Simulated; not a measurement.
Screening candidate structures of Cr3B4

The calculation used an electronic-structure code, DFT PBE, scalar-relativistic, plane waves, PAW. Magnetic atoms start with parallel moments. Energies are free energies per atom, good to about 0.1 eV/atom between metallic cells, end volumes are rough, and groups of ends are read at 0.1 Å.

The candidates are structure types from databases with the species swapped, cells proposed by chemical analogy and random cells on Wyckoff sites, with guessed sizes. Not shown: 4 further candidates, unfinished, in doubt or set aside.

```csv
#,made from,sites,V start (Å³/atom)
1,proposed by analogy (I-43d),Cr 12a; B 16c,8.9
2,Zr4Al3 cell (P6/mmm),"Cr 3f; B 2e, 2d",11.4
3,random sites (Pm-3m),"Cr 3d; B 3c, 1b",10.6
4,Sn3As4 cell (P-43m),Cr 3d; B 4e,10.3
5,proposed by analogy (R-3m),"Cr 6c, 3a; B 6c, 6c",9.0
6,random sites (Im-3m),Cr 6b; B 8c,9.6
7,random sites (F-43m),"Cr 4b, 4d, 4c; B 16e",9.6
8,random sites (P4/mmm),"Cr 1d, 1b, 1c; B 4o",10.3
9,random sites (I-43m),Cr 6b; B 8c,9.4
10,random sites (P4/mmm),"Cr 1a, 2f; B 4i",10.6
11,random sites (P6/mmm),"Cr 3g; B 1a, 3f",11.2
12,random sites (P6/mmm),"Cr 2e, 1a; B 4h",11.1
13,random sites (P6/mmm),"Cr 2e, 1a; B 3g, 1b",10.4
14,random sites (P-43m),Cr 3c; B 4e,9.8
15,random sites (P6/mmm),"Cr 3f; B 3g, 1a",11.5
16,random sites (P6/mmm),"Cr 3f; B 2e, 1b, 1a",11.2
17,Nb3S4 cell (P-3m1),"Cr 2c, 1b; B 2d, 2d",8.2
```

Question: What does the screen give?

Answer: The lowest end has space group R-3m (No. 166) and 8.3 Å³/atom; only candidate 5 reaches it. The lowest start before relaxing, candidate 5, is that one. 1 other end lies within 0.1 eV/atom of it, so the top isn't resolved yet.

```csv
#,E start (eV/atom),E end (eV/atom),end group,V end (Å³/atom),finished,same end as
5,0.08,0.00,R-3m,8.3,yes,-
12,1.55,0.08,P6/mmm,8.5,yes,-
17,1.38,0.15,P-3m1,8.5,yes,-
1,0.47,0.44,I-43d,8.3,yes,-
2,1.52,0.62,P6/mmm,9.3,yes,-
9,0.76,0.68,Im-3m,9.0,yes,-
6,0.70,0.68,Im-3m,9.1,yes,9
4,1.65,0.92,P-43m,9.5,yes,-
7,1.41,1.15,F-43m,11.0,yes,-
3,1.27,1.21,Pm-3m,9.5,yes,-
16,2.03,1.39,P6/mmm,15.3,yes,-
15,1.65,1.45,P6/mmm,10.5,yes,-
14,4.09,1.45,P-43m,19.9,yes,-
13,1.97,1.53,P6/mmm,12.9,yes,-
8,5.48,1.86,P4/mmm,17.5,yes,-
11,1.97,1.89,P6/mmm,10.0,yes,-
10,2.91,2.08,P4/mmm,14.3,yes,-
```

Energies count from the lowest end; groups are read at 0.1 Å. Ends are matched loosely, so a merged end can be a slightly distorted copy, and ends listed apart can be strained forms of one structure.

The starting moments died out in the four lowest ends; another start or a finer mesh might hold them. The runs shown took about 21 CPU minutes on Intel(R) Xeon(R) Processor @ 2.70GHz, a shared host. Some candidate types were left out of the draw beforehand, so a known form may be missing.
